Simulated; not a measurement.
A decomposition energy, worked out: InSbO2

Method: DFT PBE, scalar-relativistic, plane waves, PAW. Settings: cutoff 420 eV, Γ-centred meshes spaced at most about 0.3 Å⁻¹, and about 0.25 Å⁻¹ or finer for metals (2π included), Gaussian smearing. No spin polarisation.

The zero of energy is the elements' standard structures at the same level (O₂ as a molecule); no fitted shifts are applied.

All energies are static (0 K, no zero-point motion). Weakly bound directions are ill-defined at this level, which has no dispersion term (Sb2O3 Pccn). These runs have no spin–orbit coupling, which can matter for Sb.

A trial structure of InSbO2 (reached from: RbAgO2 type (Pmmm); relaxed: space group Pmmm (No. 47), a = 3.151 Å, b = 3.212 Å, c = 6.659 Å) has a formation energy of -0.696 eV/atom. At its composition the lowest mixture among the elements and 14 reference phases computed alike (others may be missing) consists of these:

| phase | source | ΔE_f (eV/atom) |
| --- | --- | --- |
| Sb (solid) | element | -0.002 |
| In2O3 (Ia-3) | Materials Project | -1.556 |
| Sb2O3 (Pccn) | Materials Project | -1.283 |

The lowest database cell of Sb (-0.002) lies slightly below the reference, hence the non-zero entry.

Task: Write the balanced decomposition and find its energy per atom, per formula unit and per mole of formula units.

Result: Balancing In, Sb and O gives 6 InSbO2 → 4 Sb + 3 In2O3 + Sb2O3. The left side holds 24 atoms, and the products take 4/24 (Sb), 15/24 (In2O3) and 5/24 (Sb2O3) of them. The mixture therefore lies at 4/24 × (-0.002) + 15/24 × (-1.556) + 5/24 × (-1.283) = -1.240 eV/atom. The reaction energy is -1.240 − (-0.696) = -0.544 eV/atom. Times 4 atoms that is -2.176 eV per InSbO2, and times 96.485 it is -210 kJ per mole of InSbO2. Decomposition is downhill, so the trial structure is unstable against this mixture.
